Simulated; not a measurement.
**Al$_{2}$Pd: distorted cells**

All numbers below come from DFT PBEsol, scalar-relativistic, plane waves, PAW.

Cutoff 420 eV; k points 12×12×12 on the computed 3-atom cell (Γ-centred); Gaussian smearing, width 0.10 eV; no spin polarisation.

Reference cell:

```
Al Pd
1.0
     0.00000    2.94954    2.94954
     2.94954    0.00000    2.94954
     2.94954    2.94954    0.00000
Al Pd
2 1
Direct
  0.25000 0.25000 0.25000
  0.75000 0.75000 0.75000
  0.00000 0.00000 0.00000
```

Each variant moves atoms of this cell by the vectors given, if any (Å), and then applies a symmetric strain (tensor components, Cartesian axes). The reference cell isn't relaxed at this level. Energies are per atom at zero smearing, counted from the lowest variant. Pressure is positive in compression.

1. no strain; moves: Al1 (0.150, 0.000, 0.000)
2. strain (xx yy zz yz xz xy, %) -0.50 -2.00 -2.00 0.00 0.00 0.00
3. strain (xx yy zz yz xz xy, %) -2.06 -2.06 -2.06 0.00 0.00 0.00
4. strain (xx yy zz yz xz xy, %) 1.15 1.15 1.15 0.00 0.00 0.00
5. no strain; moves: Al2 (-0.028, 0.080, -0.031)
6. strain (xx yy zz yz xz xy, %) 2.50 2.50 2.50 6.00 6.00 -6.00; moves: Al1 (-0.106, -0.106, 0.106); Al2 (0.106, 0.106, -0.106)

| result | ΔE (meV/atom) | P (GPa) | largest force (eV/Å) |
| --- | --- | --- | --- |
| A | 120.5 | -7.00 | 0.18 |
| B | 13.3 | -0.03 | 0.87 |
| C | 1.8 | -4.37 | 0.00 |
| D | 2.3 | 5.12 | 0.00 |
| E | 0.0 | -0.45 | 0.55 |
| F | 13.0 | 7.61 | 0.00 |

Problem. Which variant gave which result?

Solution. A is 6, B is 1, C is 4, D is 2, E is 5, F is 3. 

Run times: 6 timed runs behind this (PBEsol single point; inputs of 3 atoms) needed 1.8 to 30 s of wall time each (median 4.4 s), on one thread (processor not recorded). Launch command: `dft run input.yaml --threads 1 --pin off --max-ram 1331MiB --backend cpu --events-out ev --progress --plain --runs-dir out`. The program was a development build.
